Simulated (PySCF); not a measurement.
A molecule has these computed properties:

```
Item                                                                                                Value
---------------------------------------------------------------------------------------------  ----------
highest occupied level (PBE0/def2-TZVP, PySCF; gas phase, geometry B3LYP-D3(BJ)/def2-SVP)        -6.96 eV
mean static polarisability (PBE0/def2-TZVP, PySCF; gas phase, geometry B3LYP-D3(BJ)/def2-SVP)  70.6 bohr³
orbital gap (PBE0/def2-TZVP, PySCF; gas phase, geometry B3LYP-D3(BJ)/def2-SVP)                    6.82 eV
dipole moment (PBE0/def2-TZVP, PySCF; gas phase, geometry B3LYP-D3(BJ)/def2-SVP)                   2.13 D
highest occupied level (PBE/def2-TZVP, PySCF; gas phase, geometry B3LYP-D3(BJ)/def2-SVP)         -5.82 eV
dipole moment (PBE/def2-TZVP, PySCF; gas phase, geometry B3LYP-D3(BJ)/def2-SVP)                    2.03 D
orbital gap (PBE/def2-TZVP, PySCF; gas phase, geometry B3LYP-D3(BJ)/def2-SVP)                     4.73 eV
mean static polarisability (PBE/def2-TZVP, PySCF; gas phase, geometry B3LYP-D3(BJ)/def2-SVP)   72.8 bohr³
```

### Question
Which substance is it?
A. C3H6Cl (SMILES C[C](C)Cl, multiplicity 2)
B. C2H3AlFNO2 (SMILES C[O][Al]([F])[N]=C=O)
C. C4H4Cl2 (SMILES ClC1=C(Cl)CC1)
D. H2AlCl2FO (SMILES O.[F][Al]([Cl])[Cl])

### Answer
C, C4H4Cl2 (SMILES ClC1=C(Cl)CC1). The others differ: C2H3AlFNO2 (SMILES C[O][Al]([F])[N]=C=O) has highest occupied level -8.67 eV (PBE0/def2-TZVP, PySCF) and highest occupied level -7.14 eV (PBE/def2-TZVP, PySCF); C3H6Cl (SMILES C[C](C)Cl, multiplicity 2) has mean static polarisability 51.8 bohr³ (PBE/def2-TZVP, PySCF; gas phase, geometry PBE0-D3(BJ)/def2-SVP) and dipole moment 1.59 D (PBE/def2-TZVP, PySCF; gas phase, geometry PBE0-D3(BJ)/def2-SVP); H2AlCl2FO (SMILES O.[F][Al]([Cl])[Cl]) has dipole moment 4.96 D (PBE/def2-TZVP, PySCF; gas phase, geometry ωB97X-D3(BJ)/def2-SVP) and dipole moment 5.07 D (PBE0/def2-TZVP, PySCF; gas phase, geometry ωB97X-D3(BJ)/def2-SVP).
